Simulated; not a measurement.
A run. Input:

Input:
```yaml
crystal:
  lattice:
    - [0.0, 3.6943691754, 3.6943691754]
    - [3.6943691754, 0.0, 3.6943691754]
    - [3.6943691754, 3.6943691754, 0.0]
  atoms:
    - { symbol: W, position: [0.25, 0.25, 0.25] }
    - { symbol: W, position: [0.0, 0.0, 0.0] }
    - { symbol: W, position: [0.625, 0.125, 0.625] }
    - { symbol: W, position: [0.625, 0.625, 0.625] }
    - { symbol: W, position: [0.125, 0.625, 0.625] }
    - { symbol: W, position: [0.625, 0.625, 0.125] }
kpoints:
  mp_grid: { grid: [10, 10, 10] }
basis: { xc_grid: 2 }
hamiltonian:
  xc: pbe
  pseudopotentials: { paw: { folder: ./paw }, kind: paw }
scf:
  occupations: { method: gaussian, width: 0.1 }
relax:
  f_tol: 0.01
  max_steps: 60
  cell: { stress_tol: 0.015 }
output: { eigenvalues: true }
```

Output (shortened):

```
Pseudopotential: W, paw, valence charge 14
Functional definition: PBE
Crystal: 6 atoms, lattice volume = 100.844 Å³
Basis set: ecut = 420 eV, 1989 PW (Γ), exchange–correlation on 72×72×72 points (8 copies of the dense FFT grid, shifted against one another)
Bands: 51, of which v1, the nominal top of the filled ones, is band 42 counted from 1 (41 counted from 0)
Symmetry: 48 space group operations
Space group: Fd-3m (ITA 227), of the structure as read, at distance tolerance 4.7e-5 Å
k-points: 47 of 1000
SCF 1 converged in 8 iterations: F = -62312.817346 eV  dr2 = 2.25e-9
relax step   1: F+E_penalty+E_count = -62312.81734582 eV  Δ(F+E_penalty+E_count) = +0.000e0 eV  max|allowed force component| = 1.156e-18 eV/Å  Δτ_max = 0.0000 Å  P = -0.026 GPa  Ω = 100.844 Å³  (8 SCF iters, dr2 threshold 1.00e-7 eV, accepted)
Crystal: 6 atoms, lattice volume = 100.813 Å³
SCF 2 converged in 8 iterations: F = -62312.817361 eV  dr2 = 1.75e-17
relax step   2: F+E_penalty+E_count = -62312.81736068 eV  Δ(F+E_penalty+E_count) = -1.485e-5 eV  max|allowed force component| = 8.288e-18 eV/Å  Δτ_max = 0.0000 Å  P = +0.059 GPa  Ω = 100.813 Å³  energy of the carried Pulay correction = +1.805e-5 eV  (8 SCF …
Crystal: 6 atoms, lattice volume = 100.835 Å³
SCF 3 converged in 9 iterations: F = -62312.817352 eV  dr2 = 2.79e-19
relax step   3: F+E_penalty+E_count = -62312.81735216 eV  Δ(F+E_penalty+E_count) = -6.333e-6 eV  max|allowed force component| = 1.426e-17 eV/Å  Δτ_max = 0.0000 Å  P =  0.000 GPa  Ω = 100.835 Å³  energy of the carried Pulay correction = +5.546e-6 eV  (9 SCF iters, accepted)
Crystal: 6 atoms, lattice volume = 100.835 Å³
SCF 4 converged in 7 iterations: F = -62312.817345 eV  dr2 = 5.29e-17
relax step   4: F+E_penalty+E_count = -62312.81734535 eV  Δ(F+E_penalty+E_count) = +6.810e-6 eV  max|allowed force component| = 9.830e-18 eV/Å  Δτ_max = 0.0000 Å  P =  0.000 GPa  Ω = 100.835 Å³  stress off target by 3.71e-5 GPa  SCF on the basis re-selected …
SCF converged after 7 iterations
Stability not checked: this state was not tested for a lower state beside it, because too few of the mixer's solves of this state at the end of the SCF gave a …
Free energy (F): -62312.817345 eV
Harris-Foulkes:  -62312.817345 eV  (|F-HF|=2.91e-11)
Internal energy: -62312.769242 eV  (E = F + TS)
E sigma→0 (E₀):  -62312.793294 eV
Entropy (-TS):   -0.048103 eV (-8.017 meV/atom)
Fermi energy:    20.724426 eV
--- Per-component energies (eV) ---
  E_band       = -624.885250
  E_kinetic    = 2524.851108
  E_local      = -3704.991497  (includes V_loc(G=0)·N_el)
  E_nonlocal   = -151.522662
  E_hartree    = 1532.623231
  E_xc         = -1602.859661
  E_vxc        = -1383.613563  (∫ρ·V_xc dr)
  E_paw        = -51467.082846  (= ΣΔE_a)
  E_vpaw       = -974.856008  (= ΣTr[D̂ρ^β])
  E_aug_tail   = 0.000910  (compensation charges beyond the density's cutoff)
  E_ewald      = -9443.787825
  E_smearing   = -0.048103  (= −TS)
  E_closure    = 0.000000  (closes the sum)
  Σ components = -62312.817345   (vs F -62312.817345, Δ=0.00e0)
--- Forces (eV/Å), atoms counted from 1 ---
  atom   1  W      0.00000000     0.00000000     0.00000000
  atom   2  W      0.00000000     0.00000000     0.00000000
  atom   3  W      0.00000000     0.00000000     0.00000000
  atom   4  W      0.00000000     0.00000000     0.00000000
  atom   5  W      0.00000000     0.00000000     0.00000000
  atom   6  W      0.00000000     0.00000000     0.00000000
  max |Σ_I F_I| component: 3.47e-18 eV/Å
--- Stress (GPa, compression-positive) ---
       -0.000037       0.000000       0.000000
        0.000000      -0.000037       0.000000
        0.000000       0.000000      -0.000037
  P = ⅓ Tr σ =  0.0000 GPa ( 0.000 kbar)
--- Band table (eV; the first three rows and the last of 47) ---
  k-point 0: bands = ["-53.4898", "-53.4738", "-53.0624", "-52.8498", "-52.8498", "-52.8498", "-18.6714", "-17.8752", "-17.8752", "-17.8752", "-17.6493", "-17.6493", "-17.6493", "-17.4655", "-17.4655", "-17.4271", "-17.4271", "-17.4271", "-16.7198", …
  k-point 1: bands = ["-53.4894", "-53.4741", "-53.0587", "-52.8538", "-52.8498", "-52.8498", "-18.6407", "-17.8689", "-17.8643", "-17.8643", "-17.6583", "-17.6583", "-17.6344", "-17.4474", "-17.4474", "-17.4395", "-17.4251", "-17.4251", "-16.7377", …
  k-point 2: bands = ["-53.4883", "-53.4748", "-53.0482", "-52.8649", "-52.8498", "-52.8498", "-18.5570", "-17.8419", "-17.8411", "-17.8411", "-17.6664", "-17.6664", "-17.5975", "-17.4727", "-17.4349", "-17.4349", "-17.3894", "-17.3894", "-16.7927", …
  k-point 46: bands = ["-53.4810", "-53.4810", "-52.9579", "-52.9579", "-52.8497", "-52.8497", "-17.9055", "-17.9055", "-17.7254", "-17.7254", "-17.6845", "-17.6845", "-17.5266", "-17.5266", "-17.4081", "-17.4081", "-17.1737", "-17.1737", "-17.1388", …
--- Relaxed structure (3 steps of the walk, 2 accepted, 1 SCFs on fresh bases) ---
  F+E_penalty+E_count = -62312.81734535 eV   max|allowed force component| = 9.830e-18 eV/Å   (the final SCF, on the basis selected at the relaxed cell)
  cell:  # Å, volume = 100.8346 Å³
    - [0.0, 3.694251568951026, 3.694251568951026]
    - [3.694251568951026, 0.0, 3.694251568951026]
    - [3.694251568951026, 3.694251568951026, 0.0]
  atoms:
    - { symbol: W, position: [0.25, 0.25, 0.25] }
    - { symbol: W, position: [0.0, 0.0, 0.0] }
    - { symbol: W, position: [0.6250000000000001, 0.12499999999999989, 0.625] }
    - { symbol: W, position: [0.6250000000000001, 0.6250000000000001, 0.6250000000000001] }
    - { symbol: W, position: [0.12499999999999989, 0.6250000000000001, 0.625] }
    - { symbol: W, position: [0.6250000000000001, 0.6250000000000001, 0.12499999999999989] }
```

Cost: roughly 50 core-seconds on shared cores.

The start of the workflow was typed in or built on a structure type; neither database checked (COD, Materials Project) lists it. It is not the phase usual at ambient conditions (space group No. 229). Symmetry was held in the PBE relaxation; its stability against distortions is not shown here. The run is not spin-polarised. Scalar-relativistic: spin–orbit coupling is off unless named, which matters more the heavier the elements.

Potentials: the earlier of the program's two PAW sets.

The program is a plane-wave DFT code.
